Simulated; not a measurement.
TiB₄ and its competing phases

All numbers below come from DFT PBE+D3(BJ), scalar-relativistic, plane waves, PAW. All cells share a 420 eV cutoff and Γ-centred k meshes spaced at most about 0.3 Å⁻¹ (about 0.25 or finer for metals, 2π included). No spin polarisation.

The zero of energy is the elements' standard structures at the same level; no fitted shifts are applied.

Temperature and zero-point effects are left out.

The competitors are the elements and 3 reference phases of this chemical system (from databases or known types: Ti3B4, TiB, TiB2), relaxed at the same level; other known phases may be missing.

The candidate was reached from: sheets of the MB2-sandwich type stacked in turn.

```cif
data_structure
_symmetry_space_group_name_H-M 'P6/mmm'
_symmetry_Int_Tables_number 191
_cell_length_a 3.0112
_cell_length_b 3.0112
_cell_length_c 4.9906
_cell_angle_alpha 90.000
_cell_angle_beta 90.000
_cell_angle_gamma 120.000
_cell_volume 39.19
loop_
_atom_site_label
_atom_site_type_symbol
_atom_site_symmetry_multiplicity
_atom_site_Wyckoff_symbol
_atom_site_fract_x
_atom_site_fract_y
_atom_site_fract_z
_atom_site_occupancy
Ti1 Ti 1 a 0.00000 0.00000 0.00000 1
B1 B 4 h 0.33333 0.66667 0.69191 1
```

Problem. Into what would it decompose?

Solution. Its formation energy is -0.494 eV/atom. The lowest competing mixture at this composition is this:

| phase | space group | source | share of atoms | ΔE_f (eV/atom) |
| --- | --- | --- | --- | --- |
| B | - | element | 0.4000 | 0.000 |
| TiB2 | P6/mmm (No. 191) | Materials Project | 0.6000 | -1.148 |

The mixture lies at -0.689 eV/atom, and the candidate lies 195 meV/atom above it. The candidate matches no cell in the subsets of the Crystallography Open Database and the Materials Project at hand. It is metastable at best. Shaken at random and relaxed again it fell by 68 meV/atom, so it probably isn't a firm minimum. It holds B–B nets (shortest 1.74 Å).
